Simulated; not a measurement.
**Formation energy of PaIn3 (AuCu3-type structure)**

Computed with an electronic-structure code (plane waves, PAW, 420 eV cutoff): PBEsol, scalar-relativistic, collinear spin, Γ-centred 8×8×8 mesh, 0.05 eV Gaussian smearing; PAW files: the program's generated set soft_2.

The start was a prototype's sites filled with these elements, not a measured cell.

The structure is cubic, space group Pm-3m (No. 221). The conventional cell has a = 4.573 Å, b = 4.573 Å, c = 4.573 Å, α = 90.00°, β = 90.00°, γ = 90.00°. Pa (site symmetry m-3m) has 12 In at 3.23 Å as nearest neighbours. In (site symmetry 4/mmm) is surrounded by 4 Pa at 3.23 Å and 8 In at 3.23 Å. (Shells end 15 % past the nearest neighbour.)

The elements were computed in their standard states with the same datasets, cutoff and functional (metals past bismuth relaxed, though not below 94.5 % of their measured volumes, the rest of the way estimated from pressure and bulk modulus). The compound's run is ferromagnetic, with site spin moments Pa 0.33 μB. Total energies depend on the potentials used, so only differences within one code and one set of settings carry meaning.

Energy of the relaxed cell (4 atoms, smearing extrapolated to zero): -30043.756 eV. Elements, in eV/atom: Pa -13466.883, In -5525.408.

Q: What is the formation energy?

A: [-30043.756 − (1 × -13466.883 + 3 × -5525.408)] / 4 = -0.16 eV/atom, or -16 kJ per mole of atoms.

The value is for 0 K, without zero-point energy. A negative value shows stability against the elements alone, not against other compounds or structures.

The moments change along the equation of state, so B0 holds a magnetic softening and is less sure. For elements this heavy, spin–orbit coupling would shift levels and gaps; it isn't included here. The run wasn't fully tested for a lower electronic state. Site moments are of spin, integrated over atomic spheres. No antiparallel order was tried.

Timing: 5 of the runs behind this (inputs of 4 atoms) needed 4.5 to 6.8 s of wall time each (median 5 s), on 4 threads (processor not recorded). The program was a development build.
